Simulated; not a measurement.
## Zr, first-principles data

Zr:
```xyz
1
Lattice="-1.7607 1.7607 1.7607 1.7607 -1.7607 1.7607 1.7607 1.7607 -1.7607" Properties=species:S:1:pos:R:3 pbc="T T T"
Zr     0.0000     0.0000     0.0000
```

Space group Im-3m (No. 229), bcc (W type); conventional cell a = 3.521 Å, b = 3.521 Å, c = 3.521 Å, α = 90.00°, β = 90.00°, γ = 90.00°.

Method: DFT-PBEsol with PAW potentials. Geometry: relaxed at this level of theory. Other levels are named where they apply.

Cell and energy:

```
Quantity             Result
---------------  ----------
Volume per atom    21.83 Å³
Density          6.94 g/cm³
```

Electronic structure:

```
Item                                                                       Result
------------------------------------  -------------------------------------------
Electronic character                                            metallic (no gap)
Density of states at the Fermi level  1.5 states/eV per atom (mean over ±0.08 eV)
Gap with spin–orbit coupling                                      none (metallic)
```

Mechanics:

```
Quantity                                                                Value
-------------------------------------  --------------------------------------
Bulk modulus (Birch–Murnaghan fit)                                   91.9 GPa
Pressure derivative B′                                                    2.8
Elastic constants (relaxed ions, GPa)      C11 = 88.0, C12 = 95.2, C44 = 30.3
Mechanical stability                   unstable (C has a negative eigenvalue)
```

Phonons:

```
Item                                                  Value
-------------------------------  --------------------------
Dynamical stability on the path  unstable, down to 66i cm⁻¹
```

This is a known high-temperature phase of the composition, computed here at zero pressure and temperature. The cell was relaxed with PBEsol under the symmetry of its start. No spin polarisation was allowed. As this level gives no gap, shear constants depend on the k-mesh and smearing (Fermi–Dirac, 0.1 eV here). As this level gives no gap, phonon frequencies hold no LO–TO term and depend on the k-mesh and smearing (Fermi–Dirac, 0.1 eV here). Scalar-relativistic: spin–orbit coupling is off unless named, which matters more the heavier the elements.

Potentials: the earlier of the program's two PAW sets. The files were generated under PBE; for other functionals the program regenerates the frozen cores, and for LDA and PBEsol the local potential too.
